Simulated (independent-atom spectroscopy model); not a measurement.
# Microprobe k-ratios of In₂O₃

Material: In₂O₃, density 7.18 g/cm³ (nominal value). k-ratios are calculated against notional pure-element standards by Monte Carlo with 8000 tracks; absorption is included, secondary fluorescence is not, and H to Be give no line. Absorption of lines under 1 keV comes from tables that are poor there, so their k-ratios are uncertain by tens of per cent; lines near an edge of the matrix are ill-defined too.

Input settings:

```yaml
task: "epma"
elements: ["In", "O"]
counts: [2, 3]
density: 7.18   # g/cm^3
beam_energy: 10.0   # keV
take_off_angle: 40   # deg
```

Beam 10 keV at normal incidence, take-off angle 40°.

| line | mass share (%) | k-ratio | k / mass fraction | escaping fraction | mean depth (nm) |
| --- | --- | --- | --- | --- | --- |
| In Lα | 82.7 | 0.760 | 0.92 | 0.95 | 100 |
| O Kα | 17.3 | 0.0643 | 0.37 | 0.23 | 130 |

Run: 0.45 s of CPU time on 1 thread of Intel(R) Xeon(R) Processor @ 2.60GHz (shared host), peak memory 0.87 GiB. The time includes the standards where they had not yet been cached.
